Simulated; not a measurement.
Total density of states per atom from PBE in a plane-wave PAW code, in 0.25 eV bins, energy from the Fermi level:

(E (eV), states/eV/atom): (-7.85, 0.23); (-7.60, 0.22); (-7.35, 0.22); (-7.10, 0.20); (-6.85, 0.18); (-6.60, 0.18); (-6.35, 0.19); (-6.10, 0.20); (-5.85, 0.22); (-5.60, 0.26); (-5.35, 0.29); (-5.10, 0.29); (-4.85, 0.43); (-4.60, 0.47); (-4.35, 0.35); (-4.10, 0.42); (-3.85, 0.51); (-3.60, 0.67); (-3.35, 0.92); (-3.10, 0.60); (-2.85, 0.41); (-2.60, 0.60); (-2.35, 0.58); (-2.10, 0.43); (-1.85, 0.33); (-1.60, 0.28); (-1.35, 0.23); (-1.10, 0.18); (-0.85, 0.14); (-0.60, 0.09); (-0.35, 0.05); (-0.10, 0.07); (0.15, 0.12); (0.40, 0.15); (0.65, 0.20); (0.90, 0.24); (1.15, 0.30); (1.40, 0.38); (1.65, 0.46); (1.90, 0.40); (2.15, 0.39); (2.40, 0.40); (2.65, 0.46); (2.90, 0.45); (3.15, 0.44); (3.40, 0.50); (3.65, 0.57); (3.90, 0.60); (4.15, 0.65); (4.40, 0.66); (4.65, 0.63)

### Question
Which of these materials gives this?
(A) Zr, P6/mmm (Zr on 1a, Zr on 2d)
(B) BP, zinc blende
(C) Nb, P6/mmm (Nb on 1a, Nb on 2d)
(D) ZrB2, P6/mmm (Zr on 1a, B on 2d)

### Answer
D, ZrB2, P6/mmm (Zr on 1a, B on 2d). Within 0.5 eV of the Fermi level: Zr 4d 73 %, B 2p 24 %. Projections are on Löwdin-orthogonalised atomic valence shells; empty p or d shells of many metals are not among them.

The PBE relaxation kept the symmetry of its start. The run is not spin-polarised. Spin–orbit coupling is left out wherever it is not named.

Potentials: the earlier of the program's two PAW sets.
